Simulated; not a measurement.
Single points with PBE, PAW, spin-restricted, at the geometries given.

Problem. Rank them by the largest positive Bader charge, smallest first.
A.
PbSe (420 eV, 7×7×7 mesh on the cell that ran, as a rule the primitive one, fermi-dirac 0.1 eV)
Space group Fm-3m (No. 225). a = 6.097 Å, b = 6.097 Å, c = 6.097 Å, α = 90.00°, β = 90.00°, γ = 90.00°
```csv
atom,site,symmetry,x,y,z
Pb,4a,m-3m,0.0000,0.0000,0.0000
Se,4b,m-3m,0.5000,0.0000,0.0000
```
B.
BaTiO3 (420 eV, 7×7×7 mesh on the cell that ran, as a rule the primitive one, fermi-dirac 0.1 eV)
```cif
data_structure
_symmetry_space_group_name_H-M 'Pm-3m'
_symmetry_Int_Tables_number 221
_cell_length_a 3.9601
_cell_length_b 3.9601
_cell_length_c 3.9601
_cell_angle_alpha 90.000
_cell_angle_beta 90.000
_cell_angle_gamma 90.000
_cell_volume 62.10
loop_
_atom_site_label
_atom_site_type_symbol
_atom_site_symmetry_multiplicity
_atom_site_Wyckoff_symbol
_atom_site_fract_x
_atom_site_fract_y
_atom_site_fract_z
_atom_site_occupancy
Ba1 Ba 1 b 0.50000 0.50000 0.50000 1
Ti1 Ti 1 a 0.00000 0.00000 0.00000 1
O1 O 3 d 0.00000 0.00000 0.50000 1
```
C.
Ru (420 eV, 14×14×8 mesh on the cell that ran, as a rule the primitive one, cold 0.1574 eV)
Space group P6_3/mmc (No. 194). a = 2.711 Å, b = 2.711 Å, c = 4.312 Å, α = 90.00°, β = 90.00°, γ = 120.00°
```json
{"atom": "Ru", "site": "2d", "symmetry": "-6m2", "x": "0.3333", "y": "0.6667", "z": "0.7500"}
```

Solution. C (+0.00 e), A (+0.87 e), B (+2.22 e).

Origins: Ru, a database entry at a rescaled volume; PbSe, a database entry at a rescaled volume; BaTiO3, a known structure type with other elements, at an estimated volume. Caveats for one or more cells: wide smearing; no spin-orbit coupling, which can shift this gap by tenths of an eV; the mesh misses a band edge that the path finds.

Time and hardware: 3 timed runs behind this (inputs of 2 to 5 atoms) needed 13 to 36 s of wall time each, on one thread (processor not recorded). The program was a development build.
